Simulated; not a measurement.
A starting guess for Si:

```yaml
crystal:
  lattice:
    - [0.00000, 2.71500, 2.71500]
    - [2.71500, 0.00000, 2.71500]
    - [2.71500, 2.71500, 0.00000]
  atoms:
    - { symbol: Si, position: [0.50000, 0.50000, 0.50000] }
    - { symbol: Si, position: [0.75000, 0.75000, 0.75000] }
```

Question: What pressure does DFT-PBE+D3(BJ) with PAW potentials find here?

Answer: -0.4 GPa.

Question: Cell and atoms are relaxed under the start's symmetry. What changes?

Answer: The volume shrinks by 0.5 % and the energy changes by 0 meV/atom; space group Fd-3m. Structure at the end of this first relaxation, on an 8×8×8 k-mesh:
```yaml
crystal:
  lattice:
    - [0.00000, 2.71067, 2.71067]
    - [2.71067, 0.00000, 2.71067]
    - [2.71067, 2.71067, 0.00000]
  atoms:
    - { symbol: Si, position: [0.50000, 0.50000, 0.50000] }
    - { symbol: Si, position: [0.75000, 0.75000, 0.75000] }
```

The cell was relaxed with PBE+D3(BJ) under the symmetry of its start.

Potentials: the earlier of the program's two PAW sets.
